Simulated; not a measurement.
## How far is this BC₅ from the hull?

Computed with an electronic-structure code, DFT PBE, scalar-relativistic, plane waves, PAW. All cells share a 420 eV cutoff and Γ-centred k meshes spaced at most about 0.3 Å⁻¹ (about 0.25 or finer for metals, 2π included). No spin polarisation.

Energies over the elements count from the elements' standard structures at the same level, with no fitted energy shifts.

Temperature and zero-point effects are left out. In BC5 F-43m an odd number of electrons in the primitive cell allows no gap without spin; a larger cell or a magnetic state could open one. The reference form of C is held partly by dispersion forces, which this level lacks.

The competitors are the elements and 3 reference phases of this chemical system (from databases or known types: B13C2, B4C, B6C), relaxed at the same level; other known phases may be missing.

The candidate was reached from: random cell.

```yaml
crystal:
  lattice:
    - [0.00000, 2.93338, 2.93338]
    - [2.93338, 0.00000, 2.93338]
    - [2.93338, 2.93338, 0.00000]
  atoms:
    - { symbol: B, position: [0.25000, 0.25000, 0.25000] }
    - { symbol: C, position: [0.50000, 0.50000, 0.50000] }
    - { symbol: C, position: [0.46577, 0.84474, 0.84474] }
    - { symbol: C, position: [0.84474, 0.46577, 0.84474] }
    - { symbol: C, position: [0.84474, 0.84474, 0.46577] }
    - { symbol: C, position: [0.84474, 0.84474, 0.84474] }
```

The lowest competing mixture at this composition:

```json
{"phase": "C", "space group": "-", "source": "element", "share of atoms": "0.7917", "ΔE_f (eV/atom)": "-0.0002"}
{"phase": "B4C", "space group": "Cm (No. 8)", "source": "Materials Project", "share of atoms": "0.2083", "ΔE_f (eV/atom)": "-0.100"}
```

The lowest database cell of C (-0.0002) lies slightly below the reference, hence the non-zero entry.

Question: What are the hull's energy here, the candidate's formation energy and its margin?

Answer: The hull lies at -0.021 eV/atom, the weighted sum of the last column. The candidate has 3.898 eV/atom, which is 3.92 eV/atom above it. The candidate matches no cell in the subsets of the Crystallography Open Database and the Materials Project at hand. The margin is far too high for a likely synthesis. It holds C–C units of three or more atoms (shortest 1.57 Å).
